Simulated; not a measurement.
**Question.** Each is relaxed and computed with an electronic-structure code at the PBE level (PAW). Which is the only metal?
A. In2O3, bixbyite
B. InP, P6_222 (In on 3c, P on 3d)
C. AlP, P6_422 (Al on 3c, P on 3d)
D. BP, zinc blende

**Answer.** B, InP, P6_222 (In on 3c, P on 3d). InP: metal; AlP: gap 0.95 eV (indirect); BP: gap 1.25 eV (indirect); In2O3: gap 0.94 eV. Typed or built starts, not in the databases checked: InP, P6_222 (In on 3c, P on 3d); AlP, P6_422 (Al on 3c, P on 3d). Not the usual ambient phase: InP, P6_222 (In on 3c, P on 3d); AlP, P6_422 (Al on 3c, P on 3d). All cells were relaxed under the symmetry of their starts (and spin orders); stability against distortions was not tested throughout. Scalar-relativistic: spin–orbit coupling is off unless named, which matters more the heavier the elements.

Potentials: the earlier of the program's two PAW sets.
